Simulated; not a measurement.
LaSF:
```
CELL_PARAMETERS angstrom
      4.05476     0.00000     0.00000
      0.00000     4.05476     0.00000
      0.00000     0.00000     6.97069
ATOMIC_POSITIONS crystal
  La 0.00000 0.50000 0.77004
  La 0.50000 0.00000 0.22996
  S  0.50000 0.00000 0.65166
  S  0.00000 0.50000 0.34834
  F  0.50000 0.50000 0.00000
  F  0.00000 0.00000 0.00000
```

Relaxed with r²SCAN. Independent-particle spectrum: no excitons, no local fields, no scissors shift; 0.1 eV broadening; ε₁ of the summed bands alone.

Task: Tabulate the dielectric function from DFT-r²SCAN with PAW potentials.

Result: 

| E (eV) | ε₁ xx | ε₂ xx | ε₁ zz | ε₂ zz |
|---|---|---|---|---|
| 0.0 | 5.58 | 0.00 | 4.90 | 0.00 |
| 0.4 | 5.60 | 0.00 | 4.91 | 0.00 |
| 0.8 | 5.67 | 0.00 | 4.96 | 0.00 |
| 1.2 | 5.79 | 0.00 | 5.03 | 0.00 |
| 1.6 | 5.98 | 0.00 | 5.15 | 0.00 |
| 2.0 | 6.28 | 0.01 | 5.32 | 0.00 |
| 2.4 | 6.70 | 0.08 | 5.55 | 0.01 |
| 2.8 | 7.43 | 0.21 | 5.89 | 0.01 |
| 3.2 | 8.48 | 1.11 | 6.43 | 0.02 |
| 3.6 | 8.82 | 1.77 | 7.54 | 0.07 |
| 4.0 | 9.48 | 5.05 | 9.69 | 2.83 |
| 4.4 | 7.02 | 5.70 | 6.02 | 3.61 |
| 4.8 | 5.56 | 5.34 | 7.07 | 4.54 |
| 5.2 | 4.85 | 5.96 | 4.56 | 3.57 |
| 5.6 | 5.85 | 6.00 | 6.20 | 2.25 |
| 6.0 | 5.00 | 8.68 | 7.64 | 4.27 |
| 6.4 | 4.58 | 8.03 | 9.07 | 7.72 |
| 6.8 | 1.06 | 8.88 | 3.77 | 10.88 |
| 7.2 | 0.16 | 9.00 | -0.86 | 10.28 |
| 7.6 | -1.85 | 4.93 | -2.43 | 7.56 |
| 8.0 | -2.56 | 4.13 | -1.86 | 3.73 |
| 8.4 | -0.94 | 3.02 | -1.54 | 3.11 |
| 8.8 | -1.07 | 2.26 | -0.96 | 2.37 |
| 9.2 | 0.16 | 2.17 | -0.07 | 1.90 |
| 9.6 | 0.48 | 2.39 | 0.33 | 1.23 |
| 10.0 | 0.18 | 2.57 | 1.73 | 1.71 |
| 10.4 | 0.26 | 2.19 | 1.67 | 2.70 |
| 10.8 | 0.77 | 2.06 | 1.50 | 2.66 |
| 11.2 | 0.79 | 2.15 | 1.54 | 3.30 |
| 11.6 | 0.69 | 2.37 | -0.77 | 4.88 |
| 12.0 | 1.29 | 2.89 | -0.30 | 2.12 |

Task: From ε at 2.8 eV (xx: 7.43 + 0.21i), find n, k, the normal reflectivity and the absorption coefficient.

Result: n = 2.73, k = 0.039, R = 22 %, α = 2kE/ħc = 11000 cm⁻¹.

With all bands, ε∞ without local fields is 5.74 (xx = yy), 5.06 (zz).

Space group P4/nmm. The first step of the workflow began from a Materials Project structure, measured or hypothetical; the Crystallography Open Database files this formula in space group No. 129, but the cells were not matched. Whether it is the stable phase at ambient conditions was not checked. The cell was relaxed with r²SCAN under the symmetry of its start; whether a distortion lowers the energy is not shown. Spin–orbit coupling is left out wherever it is not named.

Potentials: the later of the program's two PAW sets.
